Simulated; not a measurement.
Cu₃Ge (space group Pmmn)

```
CELL_PARAMETERS angstrom
      4.10605     0.00000     0.00000
      0.00000     5.14494     0.00000
      0.00000     0.00000     4.46704
ATOMIC_POSITIONS crystal
  Cu 0.00000 0.50000 0.16652
  Cu 0.50000 0.00000 0.83348
  Cu 0.50000 0.24857 0.33689
  Cu 0.50000 0.75143 0.33689
  Cu 0.00000 0.25143 0.66311
  Cu 0.00000 0.74857 0.66311
  Ge 0.50000 0.50000 0.82781
  Ge 0.00000 0.00000 0.17219
```

The slice is a (010) plane (indices of the conventional cell) through the point (0.000, 0.749, 0.663) (fractional), spanned by u = [100] and v = [001] in vectors of this cell: u (4.11 Å) and v (4.47 Å, at 90° to u). It covers one period; positions are fractions (u, v).

The numbers are results of LDA (plane waves to 420 eV, PAW, scalar-relativistic), not measurements. k mesh 11×9×11. These are valence fields of a PAW run, semicore shells included where kept as valence: close to a nucleus they are smooth pseudo fields. Cu3Ge is run without spin polarisation. Cu3Ge was relaxed with its symmetry unable to fall. This structure of Cu3Ge comes from the Materials Project and wasn't matched to a measured cell, so whether it has been observed is unchecked.

Problem. What is the ELF at the midpoint of the shortest Cu–Cu line in this plane (2.52 Å)?

Solution. 0.2.

Problem. What is the valence density on the shortest Cu–Cu line in this plane (2.52 Å), at its midpoint?

Solution. 0.30 e/Å³.

Problem. Predict the map of the valence electron density on the slice.

Solution. 
```
|@@%*=-..           ..-=*%@|
|%%#+=:..   .....   ..:=+#%|
|**+=-:.. ......... ..:-=+*|
|===-:......:::::......:-==|
|--::.....:--===--:.....::-|
|.........-=+***+=-........|
|...   ..:=+*#%#*+=:..   ..|
|      ..-=*#@@@#*=-..     |
|      ..-=*%@@@%*=-..     |
|      ..-=*%@@@%*=-..     |
|..    ..:=+#%%%#+=:..    .|
|...   ..:-=+***+=-:..   ..|
|...    ..:-==+==-:..    ..|
|...     ..::---::..     ..|
|..        .......        .|
|            ...           |
|                          |
|                          |
|                          |
|                          |
|..                       .|
|....        ...        ...|
|--:..      .....      ..:-|
|===-:..    .....    ..:-==|
|**+=-:.    .....    .:-=+*|
|%%#+=:..    ...    ..:=+#%|
|@@%*=-..           ..-=*%@|
|@@%*=-..           ..-=*%@|
```
Scale: ten equal steps from -0.82 (start of ' ') to 1.85 (end of '@'), in the order ' .:-=+*#%@'. Values: log₁₀ of the valence density in e/Å³. The map has 26 points along u (one character each, u = 0 at the left) and 28 along v (v = 0 in the bottom row). The scale is logarithmic, as a density can span decades between atoms and voids.
